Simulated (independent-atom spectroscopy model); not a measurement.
GdCl₃: microprobe k-ratios

Material: GdCl₃, density 4.543 g/cm³ (from a cell in the Crystallography Open Database). Simulated microprobe data: single-scattering Monte Carlo (8000 tracks, Dirac elastic cross sections, Joy-Luo stopping), k-ratios against notional pure-element standards, absorption on the way out, no fluorescence or Coster-Kronig feeding. H to Be give no line.

Beam 20 keV at normal incidence, take-off angle 52.5°.

```
 line  mass share (%)  k-ratio  k / mass fraction  escaping fraction  mean depth (nm)
Gd Lα            59.6    0.530               0.89               0.94              520
Cl Kα            40.4    0.342               0.85               0.69              610
```

Run: 0.79 s of CPU time on 1 thread of Intel(R) Xeon(R) Processor @ 2.60GHz (shared host), peak memory 0.87 GiB. The time includes the standards where they had not yet been cached.
